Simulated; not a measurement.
Re in space group P-6m2 (No. 187; Pearson symbol hP8) under volume change, PBEsol (plane waves, PAW), shape and atoms relaxed at each volume.

```json
[
 {"V (Å³/atom)": "13.246", "E − E(relaxed) (meV/atom)": "170.5", "P (GPa)": "45.30"},
 {"V (Å³/atom)": "13.683", "E − E(relaxed) (meV/atom)": "71.6", "P (GPa)": "27.74"},
 {"V (Å³/atom)": "14.119", "E − E(relaxed) (meV/atom)": "16.9", "P (GPa)": "12.76"},
 {"V (Å³/atom)": "14.556", "E − E(relaxed) (meV/atom)": "0.0", "P (GPa)": "0.00"},
 {"V (Å³/atom)": "14.993", "E − E(relaxed) (meV/atom)": "15.2", "P (GPa)": "-10.85"},
 {"V (Å³/atom)": "15.429", "E − E(relaxed) (meV/atom)": "…", "P (GPa)": "…"},
 {"V (Å³/atom)": "15.866", "E − E(relaxed) (meV/atom)": "…", "P (GPa)": "…"}
]
```

**Question.** Some entries are withheld; supply them.

**Answer.** 
- 15.429, E − E(relaxed) (meV/atom): 57.6
- 15.429, P (GPa): -20.06
- 15.866, E − E(relaxed) (meV/atom): 123.2
- 15.866, P (GPa): -27.85

**Question.** What does a third-order Birch–Murnaghan fit give for V₀, B₀ and B′?

**Answer.** V₀ = 14.56 Å³/atom, B₀ = 391 GPa, B′ = 4.4.

The start of the workflow was typed in or built on a structure type; neither database checked (COD, Materials Project) lists it. It is not the phase usual at ambient conditions (space group No. 194). Symmetry was held in the PBEsol relaxation; its stability against distortions is not shown here. The run is not spin-polarised. Spin–orbit coupling is left out wherever it is not named.

Potentials: the earlier of the program's two PAW sets. The files were generated under PBE; for other functionals the program regenerates the frozen cores, and for LDA and PBEsol the local potential too.
